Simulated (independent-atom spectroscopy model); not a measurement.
Simulated ion backscattering from a thin film (Rutherford cross sections with L'Ecuyer screening, mean atomic weights, no energy loss or resonances); ideal resolution, and atoms about as light as the ion give no peak. Conditions: 0.2 MeV ¹H ions, scattering angle 150°.

Q: Which composition gives this spectrum?

| energy (keV) | relative intensity |
| --- | --- |
| 188.8 | 100.0 |
| 195.4 | 54.5 |

In this model the signal per atom, relative to the largest, is 0.216 for the peak at 188.8, 1.00 for the peak at 195.4.

A. Dy₃Zn₁₁
B. Dy₆Zn₂₃
C. Dy₂Zn₁₇
D. DyZn₅

A: C. Assignments: 188.8 Zn, 195.4 Dy. Intensity over signal per atom gives Zn 100.0/0.216 ≈ 460, Dy 54.5/1.00 ≈ 54, in the ratio 17 : 2.
